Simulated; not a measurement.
(001) slab cut from the bulk of BP, 15 Å of vacuum:

```yaml
crystal:
  lattice:
    - [3.17930, 0.00000, 0.00000]
    - [-1.58965, 2.75335, 0.00000]
    - [0.00000, 0.00000, 28.85017]
  atoms:
    - { symbol: P, position: [0.66667, 0.33333, 0.25996] }
    - { symbol: B, position: [0.33333, 0.66667, 0.28298] }
    - { symbol: P, position: [0.33333, 0.66667, 0.35137] }
    - { symbol: B, position: [0.66667, 0.33333, 0.37439] }
    - { symbol: P, position: [0.66667, 0.33333, 0.44279] }
    - { symbol: B, position: [0.33333, 0.66667, 0.46580] }
    - { symbol: P, position: [0.33333, 0.66667, 0.53420] }
    - { symbol: B, position: [0.66667, 0.33333, 0.55721] }
    - { symbol: P, position: [0.66667, 0.33333, 0.62561] }
    - { symbol: B, position: [0.33333, 0.66667, 0.64863] }
    - { symbol: P, position: [0.33333, 0.66667, 0.71702] }
    - { symbol: B, position: [0.66667, 0.33333, 0.74004] }
```

The calculation used an electronic-structure code, DFT PBEsol, scalar-relativistic, plane waves, PAW. Plane waves to 420 eV, a k mesh through Γ of 9×9×1 on the computed 12-atom cell and Gaussian smearing (0.05 eV); no spin polarisation. A dipole correction removes the field between periodic images along c.

This base run converges in 21 iterations with a largest force of 2.548 eV/Å and a work function of 4.73 eV on the top face.

One setting at a time is then changed, some of them on purpose to poor values; changes count from the base run, energies are extrapolated to zero smearing, γ keeps the base's bulk energy, atoms stay where they are, and risky runs are capped at 50 to 100 iterations.

Q: What does each change do? mixing β = 0.9; k mesh 9×9×3; n_extra_bands = 30; cutoff 120 eV; at most 2 SCF iterations; dipole ramp at c = 0.78.

A:
```csv
change,outcome,SCF iterations,ΔE (meV/atom),Δγ (J/m²),Δφ top (eV),largest force (eV/Å),largest change of a force (eV/Å)
mixing β = 0.9,converged,22,0.0,0.000,,2.547,0.000
k mesh 9×9×3,converged,24,0.0,0.000,,2.548,0.000
n_extra_bands = 30,converged,21,0.0,0.000,,2.548,0.000
cutoff 120 eV,converged with warnings,27,+2811.9,,-0.27,2.576,1.110
at most 2 SCF iterations,not converged,2,,,,,
dipole ramp at c = 0.78,converged with warnings,20,+16.5,+0.181,,2.967,0.792
```

The ramp of the dipole correction has to lie in the vacuum; near the atoms its field pushes on them.


The reference crystal is the wurtzite form of BP, which isn't its usual structure.

Cost: 7 runs of about 3.5 core-minutes in all, on Intel Xeon Platinum 8259CL (Skylake/Cascade Lake) (shared hosts).